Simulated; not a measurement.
Top zone-centre frequency (without the LO–TO term) from LDA minus that from PBE (% of the latter), each on its own relaxed cell (plane waves, PAW; no spin–orbit coupling, no Hubbard U), by class (classes overlap):

| class | phases | mean | median | mean absolute | 10th percentile | 90th percentile | share above zero (%) |
|---|---|---|---|---|---|---|---|
| halides | 24 | 30 | 29 | 30 | 15 | 44 | 100 |
| sulfides, selenides and tellurides | 22 | 10 | 10 | 10 | 6 | 15 | 100 |
| crystals with elements from indium on | 28 | 14 | 10 | 14 | 5 | 31 | 100 |
| all crystals | 78 | 15 | 10 | 15 | 5 | 31 | 100 |

Some cases that may be named, with their rank among the 78 from the lowest: MgH2, rutile 3 % (rank 2); Be2C, fluorite or antifluorite type 4 % (rank 4); PbF2, fluorite 10 % (rank 38); LiH, rock salt 11 % (rank 40); CsPbCl3, cubic perovskite 47 % (rank 77); CsPbBr3, cubic perovskite 50 % (rank 78).

The phases are those computed here (of each formula those with measured values and the lowest at some level), not a balanced benchmark, and neither functional is the truth. Pairs that end in unlike spin orders or unlike minima (c/a over 6 % apart, 30 % for weakly bound crystals), magnets with 4f shells, solids of gases and phases set aside for tests are left out, and so are metals.

1 hold 4f electrons in the valence, where a lower state may exist.

Not the stable phase at ambient conditions: PbF2, fluorite (metastable there); CsPbCl3, cubic perovskite; CsPbBr3, cubic perovskite. The two cubic perovskites are high-temperature phases, held cubic here by symmetry; without thermal motion they are unstable against tilts of their octahedra. All cells were relaxed under the symmetry of their starts (and spin orders); stability against distortions was not tested throughout. Spin–orbit coupling is left out wherever it is not named.

Potentials: the later of the program's two PAW sets.

The program is a plane-wave DFT code.
